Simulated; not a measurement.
**Ca4IrN4, one structure, two calculations**

Cell: a computed structure from the Materials Project (it need not be an observed phase).

Space group P-1 (No. 2); a = 5.9902, b = 6.1526, c = 8.3832 Å, α = 88.79°, β = 72.28°, γ = 70.34°.

| site | Wyckoff | site symmetry | x | y | z |
| --- | --- | --- | --- | --- | --- |
| Ca1 | 2i | 1 | 0.7426 | 0.7823 | 0.8498 |
| Ca3 | 2i | 1 | 0.2029 | 0.7230 | 0.0132 |
| Ca5 | 2i | 1 | 0.0497 | 0.7337 | 0.4300 |
| Ca7 | 2i | 1 | 0.5752 | 0.2115 | 0.3799 |
| Ir | 2i | 1 | 0.6129 | 0.7096 | 0.2396 |
| N11 | 2i | 1 | 0.2950 | 0.9821 | 0.3752 |
| N13 | 2i | 1 | 0.7416 | 0.9470 | 0.1203 |
| N15 | 2i | 1 | 0.4104 | 0.5092 | 0.2102 |
| N17 | 2i | 1 | 0.1587 | 0.5336 | 0.6815 |

One atom of each set is listed.

First run. Computed with an electronic-structure code: DFT, PBE, plane waves and PAW, scalar-relativistic, collinear spin, 420 eV cutoff, Γ-centred 5×5×4 k-points, Fermi–Dirac smearing 0.02 eV. Start moments as typed (μB): 1 on each Ir, none on the rest.

```
site  V_zz (10²¹ V/m²)     η
 Ca1             -2.28  0.28
 Ca3              4.71  0.76
 Ca5              5.53  0.84
 Ca7              3.32  0.87
  Ir              25.4  0.98
 N11              5.05  0.66
 N13             -4.54  0.52
 N15              5.17  0.39
 N17             -1.35  0.47
```

Second run. The same atoms and settings, except that the mesh is 6×6×4 and the Fermi–Dirac smearing is 0.05 eV.

(1) Given the first result, estimate the second.

Results:

(1) 

```json
{"site": "Ca1", "V_zz": "-2.27", "η": "0.28", "change of V_zz": "+0.01"}
{"site": "Ca3", "V_zz": "4.72", "η": "0.76", "change of V_zz": "+0.01"}
{"site": "Ca5", "V_zz": "5.53", "η": "0.83", "change of V_zz": "0.00"}
{"site": "Ca7", "V_zz": "3.32", "η": "0.87", "change of V_zz": "0.00"}
{"site": "Ir", "V_zz": "25.3", "η": "0.97", "change of V_zz": "-0.02"}
{"site": "N11", "V_zz": "5.06", "η": "0.66", "change of V_zz": "+0.01"}
{"site": "N13", "V_zz": "-4.53", "η": "0.51", "change of V_zz": "+0.01"}
{"site": "N15", "V_zz": "5.14", "η": "0.38", "change of V_zz": "-0.03"}
{"site": "N17", "V_zz": "-1.35", "η": "0.47", "change of V_zz": "0.00"}
```

The largest change of V_zz is on N15, from 5.17 to 5.14. The whole tensor moves most on Ir, by 0.42 along its most changed direction. In per cent, |V_zz| changes by 0 on Ca, 0 on Ir, -1 to 0 on N (all sites that start above 2).

Spin–orbit coupling is left out, which by the program's warning shifts gradients at and beside heavy atoms such as Ir by some per cent, and by up to a factor of two. Semilocal functionals make gaps too small and can close them, so the real compound need not be a metal. The start moments die out, and the run ends without spin.

Of two timed runs behind this (inputs of 18 atoms), the shorter took 2.3 min of wall time and the longer 2.9 min, on 2 threads of Intel Xeon 6975P-C (Granite Rapids). Launch command: `dft run input.yaml --threads 2 --pin off --max-ram 5120MiB --backend cpu --events-out ev --progress --plain --runs-dir out`. The hosts were shared with other jobs. The program was a development build.
